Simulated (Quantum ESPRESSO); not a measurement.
## Electric field gradients in Cs₂NaYBr₆ (changed cell)

```
Cs2NaYBr6
1.0
    0.00000     5.75597     5.75597
    5.75597     0.00000     5.75597
    5.75597     5.75597     0.00000
Cs Na Y Br
2 1 1 6
Cartesian
  8.63396   8.63396   8.63396
  2.87799   2.87799   2.87799
  5.75597   5.75597   5.75597
  0.00000   0.00000   0.00000
  2.76212   5.75597   5.75597
  8.74982   5.75597   5.75597
  5.75597   2.76212   5.75597
  5.75597   8.74982   5.75597
  5.75597   5.75597   2.76212
  5.75597   5.75597   8.74982
```
The cell was made here from a computed Materials Project entry: Br5 and its equivalents moved by 0.04 Å along (-1.00, 0.00, 0.00), space group kept. The parent is Cs2NaYBr6 in Fm-3m; whether this form has been observed was not checked. Stability against distortions was not tested. The run has no spin polarisation.

Convention: |Vzz| is the largest principal value, η_Q = (Vxx − Vyy)/Vzz, |C_Q| = |eQVzz/h|. Cores are frozen. Against all-electron runs on small test molecules, this scheme's |Vzz| missed by −5 % on Br. Static lattice: thermal averaging is not included.

Quadrupole moments taken as inputs (sizes, barn, from the tables of PySCF and pymatgen): ¹³³Cs 0.00343, ²³Na 0.104, ⁷⁹Br 0.313.

**Question.** What do the calculations give at each independent site (field gradients by PBE PAW (JTH datasets; density from pw.x of a modified build of Quantum ESPRESSO, gradients reconstructed from it by a script), 30 Ha, k-mesh 4×4×4 through Γ)?

**Answer.** 
| site | site symmetry | Vzz (10²¹ V/m²) | η_Q | ∣C_Q∣ (MHz) |
|---|---|---|---|---|
| Cs (atoms 1, 2) | -43m | 0 | – | 0 (¹³³Cs) |
| Na (atom 3) | m-3m | 0 | – | 0 (²³Na) |
| Y (atom 4) | m-3m | 0 | – | – |
| Br (atoms 5, 6, 7, 8, 9, 10) | 4mm | 9.19 | 0.00 | 69.6 (⁷⁹Br) |
